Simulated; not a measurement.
BAs (P6_3mc) from a database structure, relaxed with r2SCAN, was run under altered settings. All numbers are computed, without spin polarisation but where a row says otherwise.

```
B As
1.0
     3.36546    0.00000    0.00000
    -1.68273    2.91457    0.00000
     0.00000    0.00000    5.57519
B As
2 2
Direct
  0.33333 0.66667 0.37457
  0.66667 0.33333 0.87457
  0.33333 0.66667 0.00043
  0.66667 0.33333 0.50043
```

The base run's other keys:
```yaml
kpoints:
  mp_grid: { grid: [6, 6, 4] }
hamiltonian:
  xc: r2scan
scf:
  occupations: { method: fixed }
  n_extra_bands: 5
```

It takes 6 iterations with 1365 plane waves at 500 eV and 21 k points, and leaves a mean stress of +0.05 GPa. The gap over this mesh is 1.326 eV. It ran on 4 threads of Arm Neoverse N1, with other jobs on the host.

Outcomes, with energy and stress as changes against the base:

| setting | outcome | ΔF (meV/atom) | Δ mean stress (GPa) | gap on the mesh (eV) | iterations | wall time |
| --- | --- | --- | --- | --- | --- | --- |
| scf.occupations: gaussian 0.5 | converged | -0.1 | 0.00 | 1.326 | 6 | 3.2 s |
| basis.ecutwfc: 350 | converged, warned | +10.2 | +0.08 | 1.322 | 6 | 2.1 s |
| kpoints.mp_grid.grid: [2, 2, 2] | converged | +762 | +6.19 | 1.301 | 7 | 1.5 s |
| scf.mixing.ndim: 2 | converged | 0.0 | 0.00 | 1.326 | 8 | 3.8 s |
| scf.occupations: fermi_dirac 0.2 | converged | -0.3 | 0.00 | 1.326 | 6 | 3.4 s |
| scf.n_extra_bands: 0 | converged | 0.0 | 0.00 | 1.326 | 6 | 3 s |
| hamiltonian.pseudopotentials: nc (cutoff then 1230 eV) | converged | – | +0.34 | 1.318 | 7 | 7.8 s |
| scf.mixing.ndim: 30 | converged | 0.0 | 0.00 | 1.326 | 6 | 3.3 s |
| scf.mixing.beta: 1.0 | converged | 0.0 | 0.00 | 1.326 | 6 | 3.4 s |
| scf.mixing.beta: 0.05 | converged | 0.0 | 0.00 | 1.326 | 7 | 3.6 s |
| basis.ecutwfc: 600 | converged | -0.3 | 0.00 | 1.326 | 6 | 3.6 s |
| scf.occupations: methfessel_paxton 1.5 | converged | +22 | -0.46 | – | 6 | 4 s |

A dash marks a value that wasn't obtained or can't be compared. Stress is positive in compression. The base took 3.2 s.

- basis.ecutwfc: 350. 785 plane waves in place of 1365. The free energy moves by +10.2 meV an atom, the mean stress by +0.08 GPa and the gap on the mesh by -0.004 eV (to 1.322). The basis is too small: these are errors of the cutoff. Warned: cutoff below recommended.
- kpoints.mp_grid.grid: [2, 2, 2]. The free energy moves by +762 meV an atom, the mean stress by +6.19 GPa and the gap on the mesh by -0.025 eV (to 1.301). The mesh is too coarse.
- hamiltonian.pseudopotentials: nc. Another set of potentials replaces the default one; the cutoff becomes 1230 eV and the cell holds 36 electrons (base 36). The mean stress moves by +0.34 GPa and the gap on the mesh by -0.008 eV (to 1.318). Totals and absolute levels hang on the potentials; gap and stress can be compared.
- scf.occupations: methfessel_paxton 1.5. The term −TS is +71 meV an atom, of a sign that arises since this scheme's broadening is partly negative. A width of 1.5 eV moves electrons across a gap of 1.33 eV: this is no longer the ground state.

Within 1 meV an atom, 0.1 GPa and 0.005 eV of the base stay: scf.occupations: gaussian 0.5; scf.mixing.ndim: 2; scf.occupations: fermi_dirac 0.2; scf.n_extra_bands: 0; scf.mixing.ndim: 30; scf.mixing.beta: 1.0; scf.mixing.beta: 0.05; basis.ecutwfc: 600.

The runs are scalar-relativistic, without spin-orbit coupling.
